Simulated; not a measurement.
Question: Li3Sb in space group Fm-3m (No. 225; Li on 4b, Li on 8c, Sb on 4a) is relaxed with the unnamed program at the PBE level (PAW). What lattice parameters of the conventional cell result?

Answer: a = 6.550 Å.

Question: Is it a metal or does it have a gap at this level?

Answer: A gap of 0.71 eV, indirect.

The workflow started from a Materials Project entry (that database holds measured and hypothetical structures alike); the Crystallography Open Database files this formula in space group No. 225, but the cells were not matched. Its standing as an ambient phase is unchecked. The cell was relaxed with PBE under the symmetry of its start; its stability against distortions is not shown here. Scalar-relativistic: spin–orbit coupling is off unless named, which matters more the heavier the elements.

Potentials: the later of the program's two PAW sets.
